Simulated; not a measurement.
Consider the following.

Relaxed SrPt₃P (space group P4/nmm):

```yaml
crystal:
  lattice:
    - [5.87880, 0.00000, 0.00000]
    - [0.00000, 5.87880, 0.00000]
    - [0.00000, 0.00000, 5.44575]
  atoms:
    - { symbol: Pt, position: [0.00000, 0.50000, 0.13696] }
    - { symbol: Pt, position: [0.50000, 0.00000, 0.86304] }
    - { symbol: Pt, position: [0.25000, 0.25000, 0.50000] }
    - { symbol: Pt, position: [0.25000, 0.75000, 0.50000] }
    - { symbol: Pt, position: [0.75000, 0.75000, 0.50000] }
    - { symbol: Pt, position: [0.75000, 0.25000, 0.50000] }
    - { symbol: Sr, position: [0.00000, 0.00000, 0.00000] }
    - { symbol: Sr, position: [0.50000, 0.50000, 0.00000] }
    - { symbol: P, position: [0.00000, 0.50000, 0.72331] }
    - { symbol: P, position: [0.50000, 0.00000, 0.27669] }
```

The atoms are displaced by Q × the pattern below (from a DFPT mode at Γ, largest move 1; Q in Å), at fixed cell. It is one choice among 2 degenerate patterns.

```json
[
 {"atom": "Pt1", "x": "0.000", "y": "-0.007", "z": "0.000"},
 {"atom": "Pt2", "x": "0.000", "y": "-0.007", "z": "0.000"},
 {"atom": "Pt3", "x": "-0.107", "y": "0.065", "z": "0.013"},
 {"atom": "Pt4", "x": "0.107", "y": "0.065", "z": "-0.013"},
 {"atom": "Pt5", "x": "-0.107", "y": "0.065", "z": "-0.013"},
 {"atom": "Pt6", "x": "0.107", "y": "0.065", "z": "0.013"},
 {"atom": "Sr7", "x": "0.000", "y": "0.081", "z": "0.000"},
 {"atom": "Sr8", "x": "0.000", "y": "0.081", "z": "0.000"},
 {"atom": "P9", "x": "0.000", "y": "-1.000", "z": "0.000"},
 {"atom": "P10", "x": "0.000", "y": "-1.000", "z": "0.000"}
]
```

Calculation: PBE (plane waves to 420 eV, PAW, scalar-relativistic). k mesh 8×8×9 (Γ-centred), Fermi-Dirac smearing 0.05 eV. E stands for the smeared free energy. With partly filled bands, energies and forces of such displacements shift with the k mesh and the smearing. Spin-orbit coupling is left out, though Pt is heavy. SrPt3P is run without spin polarisation. SrPt3P is a known superconductor with this tetragonal, antiperovskite-like structure; the cell here is the computed one. SrPt3P was relaxed with its symmetry unable to fall. The zero of ΔE is the undisplaced structure.

The scan covers Q from -0.280 to 0.280 Å in 13 points.

Q: Which space group does the distorted structure have?

A: Pmn2_1 (No. 31), lowered from P4/nmm.

Q: Is the energy the same for equal positive and negative displacements?

A: Even: the same for both signs.

Q: What is the energy change at Q = 0.280 Å?

A: 831 meV/cell.

Q: What harmonic wavenumber does the curvature at Q = 0 give?

A: 268 cm⁻¹.

(A displaced cell: forces are minus the slopes of the energy, force constants its curvatures, and phonons follow from these.)
